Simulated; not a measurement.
**Co3Ge2: how the energy converges with the cutoff**

Co3Ge2, P-6m2, a = 3.902 Å, c = 4.840 Å. The structure is a Materials Project entry; whether it is the stable form wasn't checked. The program: PBEsol, PAW, cutoff varied, Γ-centred 12×12×8 mesh on 5 atoms, Gaussian smearing 0.10 eV; collinear spin, largest moment 0.8 μB. Single points at one geometry, the cutoff alone changed; ΔE is the energy at zero smearing over the run at 850 eV (runs within 0.3 meV/atom of it are left out). The runs at 150, 200 eV ended in another magnetic state and are left out. The runs up to 380 eV lie under the cutoff recommended for these PAW datasets.

| cutoff (eV) | ΔE (meV/atom) |
| --- | --- |
| 250 | 2959.36 |
| 300 | 408.93 |
| 350 | 35.25 |
| 380 | 7.60 |
| 420 | 2.69 |
| 460 | 1.78 |
| 520 | 0.90 |
| 600 | ? |

Q: Assume ΔE falls exponentially with the cutoff, fit y = ln ΔE against x, the cutoff in eV, to the other rows, and predict the missing value.

A: y = 7.993, 6.014, 3.562, 2.028, 0.990, 0.577, -0.105. Means x = 382.9, y = 3.0084; Σ(Δx)² = 51743, ΣΔxΔy = -1616; the slope is their ratio. y = 14.97 − 0.03123 x, a factor of ten per 74 eV. At 600 eV this gives ΔE = 0.02 meV/atom. The run gave 0.54, a ratio of 0.04. Between neighbouring rows the decay runs from a factor of ten per 45 eV to one per 361 eV, so one exponential is only a rough guide. The fast fall gives way to a slow tail, so a fit to low cutoffs promises convergence too early.

Timing: 12 of the runs behind this (PBEsol single point; inputs of 5 atoms) needed 46 s to 5.9 min of wall time each (median 2.3 min), on one thread of Arm Neoverse N1 or Arm Neoverse V1. Launch command: `dft run input.yaml --threads 1 --pin off --max-ram 2560MiB --backend cpu --events-out ev --progress --plain --runs-dir out`. The hosts were shared, and the program was a development build.
